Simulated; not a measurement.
# Cr, first-principles data

Cr:
Space group Pm-3m (No. 221); a = b = c = 2.307 Å, α = β = γ = 90.00°

| atom | site | symmetry | x | y | z |
|---|---|---|---|---|---|
| Cr | 1a | m-3m | 0.0000 | 0.0000 | 0.0000 |

Space group Pm-3m (No. 221), simple cubic; conventional cell a = b = c = 2.307 Å, α = β = γ = 90.00°.

Method: the unnamed program at the PBEsol level (PAW). Structure relaxed to zero pressure with the same functional. Other levels are named where they apply.

Cell and energy:

```
Property             Result
---------------  ----------
Volume per atom    12.27 Å³
Density          7.03 g/cm³
```

Electronic structure:

```
Property                                                                    Value
------------------------------------  -------------------------------------------
Electronic character                                            metallic (no gap)
Density of states at the Fermi level  1.5 states/eV per atom (mean over ±0.08 eV)
```

Magnetism:

```
Quantity                                           Value
--------------  ----------------------------------------
Magnetic order  non-magnetic (starting moments vanished)
```

Mechanics:

```
Quantity                                                                Value
-------------------------------------  --------------------------------------
Bulk modulus (Birch–Murnaghan fit)                                    208 GPa
Pressure derivative B′                                                    4.1
Elastic constants (relaxed ions, GPa)       C11 = 450, C12 = 89.5, C44 = -127
Mechanical stability                   unstable (C has a negative eigenvalue)
```

The cell is a constructed one: a structure type filled with these elements; neither database checked (COD, Materials Project) lists it. It is not the phase usual at ambient conditions (space group No. 229). Symmetry was held in the PBEsol relaxation. The workflow began spin-polarised and lost its moments. As this level gives no gap, shear constants depend on the k-mesh and smearing (Fermi–Dirac, 0.1 eV here). On the denser mesh and wider smearing of the elastic run this cell carries a stress of 0.5 GPa.

Potentials: the earlier of the program's two PAW sets. The files were generated under PBE; for other functionals the program regenerates the frozen cores, and for LDA and PBEsol the local potential too.
